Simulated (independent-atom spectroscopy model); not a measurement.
X-ray reflectivity of Sn / GaN

Model calculation of the specular X-ray reflectivity by Parratt recursion with Névot-Croce roughness and Henke factors; no beam divergence or background; θ is the grazing angle of incidence, not 2θ. Photon energy 8047.8 eV; layers from the top.

| layer | density (g/cm³) | thickness (nm) | roughness of its top (nm) |
| --- | --- | --- | --- |
| Sn | 6.77 | 26.2 | 0.15 |
| GaN | 6.15 | substrate | 0.2 |

(θ (°), log₁₀ R): (0.090, -0.03), (0.130, -0.04), (0.170, -0.05), (0.210, -0.07), (0.250, -0.10), (0.290, -0.14), (0.330, -0.26), (0.370, -0.65), (0.410, -1.06), (0.450, -1.26), (0.490, -1.58), (0.530, -1.72), (0.570, -1.82), (0.610, -2.06), (0.650, -2.21), (0.690, -2.23), (0.730, -2.36), (0.770, -2.57), (0.810, -2.62), (0.850, -2.63), (0.890, -2.77), (0.930, -2.94), (0.970, -2.95), (1.010, -2.95), (1.050, -3.09), (1.090, -3.24), (1.130, -3.23), (1.170, -3.23), (1.210, -3.35), (1.250, -3.50), (1.290, -3.49), (1.330, -3.47), (1.370, -3.58), (1.410, -3.72), (1.450, -3.71), (1.490, -3.68), (1.530, -3.77), (1.570, -3.92), (1.610, -3.92), (1.650, -3.87), (1.690, -3.95), (1.730, -4.10), (1.770, -4.11), (1.810, -4.06), (1.850, -4.11), (1.890, -4.26), (1.930, -4.29), (1.970, -4.23), (2.010, -4.26), (2.050, -4.40)

The reflectivity stays below one half from 0.37° on. Away from its ends the grid shows 5 minima deeper than 0.02 in log₁₀ R, and log₁₀ R is -4.4 at 2.05°.
